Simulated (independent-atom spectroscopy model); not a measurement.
Calculated for a thin film: kinematic factor at the mean atomic weight, Rutherford cross section in the laboratory frame with L'Ecuyer screening, area = atoms × cross section. Energy loss, isotope splitting and nuclear resonances are left out, resolution is ideal, and atoms about as light as the ion give no peak. Conditions: 1.5 MeV ⁴He ions, scattering angle 165°.

Q: Which composition gives this spectrum?

| energy (keV) | relative intensity |
| --- | --- |
| 1359 | 100.0 |
| 1389 | 77.2 |

In this model the signal per atom, relative to the largest, is 0.647 for the peak at 1359, 1.00 for the peak at 1389.

A. Tb₃Tl₅
B. Tb₂Tl₃
C. Tb₂Tl
D. TbTl

A: C. Assignments: 1359 Tb, 1389 Tl. Intensity over signal per atom gives Tb 100.0/0.647 ≈ 150, Tl 77.2/1.00 ≈ 77, in the ratio 2 : 1.
